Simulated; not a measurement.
Starting cell, KYO₂ (space group R-3m):

```
CELL_PARAMETERS angstrom
      1.71830     0.99206     6.14779
     -1.71830     0.99206     6.14779
      0.00000    -1.98412     6.14779
ATOMIC_POSITIONS crystal
  K  0.00000 0.00000 0.00000
  Y  0.50000 0.50000 0.50000
  O  0.22888 0.22888 0.22888
  O  0.77112 0.77112 0.77112
```

In each cell atom 3 (O, nearest neighbour Y at 2.292 Å; its periodic images, 3.4 Å or more away, move with it) moves by s·(1.000, 0.000, 0.000) (along Cartesian x), the rest being held.

Calculation: PBEsol (plane waves to 420 eV, PAW, scalar-relativistic). k mesh 9×9×9 (Γ-centred), Fermi-Dirac smearing 0.05 eV. The energy includes the smearing's −TS. Stress and pressure are positive under compression. Left out: 4 of 11 points, with atoms too close for the PAW data. F∥ is the force on the atom along that direction. F⊥ is the part of the force across the line. KYO2 is run without spin polarisation. KYO2 was relaxed with its symmetry unable to fall. This structure of KYO2 comes from the Materials Project and wasn't matched to a measured cell, so whether it has been observed is unchecked. The zero of ΔE is the undisplaced structure.

| s (Å) | ΔE (eV/cell) | P (GPa) | F∥ (eV/Å) | |F⊥| (eV/Å) |
|---|---|---|---|---|
| -0.414 | 0.480 | 4.50 | 2.484 | 1.615 |
| -0.276 | 0.204 | 1.98 | 1.534 | 0.684 |
| -0.138 | 0.050 | 0.49 | 0.726 | 0.165 |
| 0.000 | 0.000 | 0.00 | 0.000 | 0.000 |
| 0.138 | 0.050 | 0.49 | -0.726 | 0.165 |
| 0.276 | 0.204 | 1.98 | -1.534 | 0.684 |
| 0.414 | 0.480 | 4.50 | -2.484 | 1.615 |

What the scan shows:

| Property | Value |
|---|---|
| Energy at s = 0.414 Å | 480 meV/cell |
| Force along the line at s = -0.414 Å | 2.48 eV/Å |
| Symmetry of the curve | even: the same for both signs |
| Shape of the curve | a single well with its minimum at or next to zero displacement |
| Force constant k = d²E/ds² at s = 0 (finite differences) | 5.16 eV/Å² |
| Harmonic estimate at the end of the scan | ½ks² = 442 meV/cell against the computed 480 meV/cell, so the well is stiffer than harmonic there |

(A displaced cell: forces are minus the slopes of the energy, force constants its curvatures, and phonons follow from these.)
